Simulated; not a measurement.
Simulated. Plane-wave DFT: an element X is put into a periodic supercell of the crystal below and the atoms relax. X is one of the candidates, and is told by the neutral defect's formation energy over the elements (uncorrected), its moments where the run had spin, and its relaxed neighbours, eight at most.

```
cell
1.0
     3.8830    0.0000    0.0000
    -1.9415    3.3628    0.0000
     0.0000    0.0000    3.9530
Gd H Se
1 1 1
Direct
  0.0000 0.0000 0.0000
  0.3333 0.6667 0.0000
  0.6667 0.3333 0.5000
```

| quantity | value |
| --- | --- |
| host atoms in supercell | 24 |
| functional | r2SCAN |
| wave cutoff | 500 eV |
| k mesh | 2, 2, 2 |
| k shift | 0, 0, 0 mesh steps |
| gaussian smearing | 0.02 eV |
| start displacement | 0.03 angstrom |
| electrons started on | no chosen atoms |
| candidate elements | Al, S, Cl, Ti, Zr, Bi |
| found formation energy | 8.389 eV |
| found moment change of cell | 0 muB |
| found absolute moment of cell | 57.41 muB |
| found largest move from host sites | 0.438 angstrom |
| found added atom moment | 0.04 muB |

```
supercell vector  supercell times a (host cell vectors)  supercell times b (host cell vectors)  supercell times c (host cell vectors)
               A                                      2                                      0                                      0
               B                                      0                                      2                                      0
               C                                      0                                      0                                      2
```

```csv
change element,change kind,change place a (host cell vectors),change place b (host cell vectors),change place c (host cell vectors)
X,on H,0.3333,0.6667,0
```

| found neighbour element | found neighbour distance (angstrom) |
| --- | --- |
| Gd | 2.68 |
| Gd | 2.68 |
| Gd | 2.68 |

Problem. Which element is X?

Solution. Bi.

Caveats: Gd without a U keeps its half-filled shell, but its 4f levels lie too near the Fermi level; open f or d shells may hold a state above the lowest; one random start near the defect, so other minima are possible; the supercell is small.

Cost: 4 timed runs behind this (inputs of 3 to 24 atoms) needed 6.5 s to 5.3 min of wall time each, on 8 threads of Arm Neoverse V1. Of these: r2SCAN cell relaxation (3 atoms), 32 s; r2SCAN single point (24 atoms), 40 s; r2SCAN relaxation (24 atoms), 5.3 min. Launch command: `dft run input.yaml --threads 8 --pin off --max-ram 14336MiB --backend cpu --events-out ev --progress --plain --runs-dir out`. This isn't a like-for-like benchmark. The machines were shared, so the times are rough. The program was a development build.
